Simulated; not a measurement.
B₂Ir:
Space group P6₃/mmc (No. 194); a = b = 3.0613 Å, c = 7.0207 Å, α = β = 90.00°, γ = 120.00°

| atom | site | symmetry | x | y | z |
|---|---|---|---|---|---|
| Ir | 2c | -6m2 | 0.3333 | 0.6667 | 0.2500 |
| B | 4f | 3m. | 0.6667 | 0.3333 | 0.0597 |

Relaxed with r²SCAN.

Question: Tabulate the valence density and the electron localisation function along the shortest B–B contact (1.96 Å), plane-wave PAW r²SCAN.

Answer: 

```tsv
distance from B (Å)	density (e/Å³)	ELF
0.20	0.44	0.01
0.29	0.56	0.06
0.39	0.64	0.20
0.49	0.68	0.41
0.59	0.68	0.58
0.68	0.65	0.69
0.78	0.62	0.75
0.88	0.60	0.77
0.98	0.59	0.77
1.08	0.60	0.77
1.17	0.62	0.75
1.27	0.65	0.69
1.37	0.68	0.58
1.47	0.68	0.41
1.56	0.64	0.20
1.66	0.56	0.06
1.76	0.44	0.01
```

The density is the valence pseudo-density with augmentation charge, so density and ELF within about 1 Å of a nucleus are not all-electron values.

Space group P6_3/mmc. The start of the workflow was typed in or built on a structure type; neither database checked (COD, Materials Project) lists it. Its standing as an ambient phase is unchecked. Symmetry was held in the r²SCAN relaxation; its stability against distortions is not shown here. No spin polarisation was allowed. Spin–orbit coupling is left out wherever it is not named.

Potentials: the earlier of the program's two PAW sets. The files were generated under PBE; for other functionals the program regenerates the frozen cores, and for LDA and PBEsol the local potential too.
